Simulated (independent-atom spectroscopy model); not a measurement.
Simulated for a thin specimen: atoms × partial cross section (first Born approximation, Dirac-Hartree-Slater continuum), single scattering, no white lines or giant resonances. Listed are K, p, d and f edges from 35 to 3200 eV; where a pair is split by more than 0.35 of the window only the lower edge is given, and overlap of windows is ignored. Conditions: 80 keV beam, collection semi-angle 50 mrad, window 50 eV.

**Question.** Every element of the compound shows at least one peak. Which elements are present, and in what ratio?

```tsv
edge (eV)	relative intensity
200	100.0
685	7.3
2822	0.065
```

In this model the signal per atom, relative to the largest, is 1.00 for the peak at 200, 0.0243 for the peak at 685.

**Answer.** ClF₃. Assignments: 200 Cl L2,3, 685 F K, 2822 Cl K. Intensity over signal per atom gives Cl 100.0/1.00 ≈ 100, F 7.3/0.0243 ≈ 300, in the ratio 1 : 3.
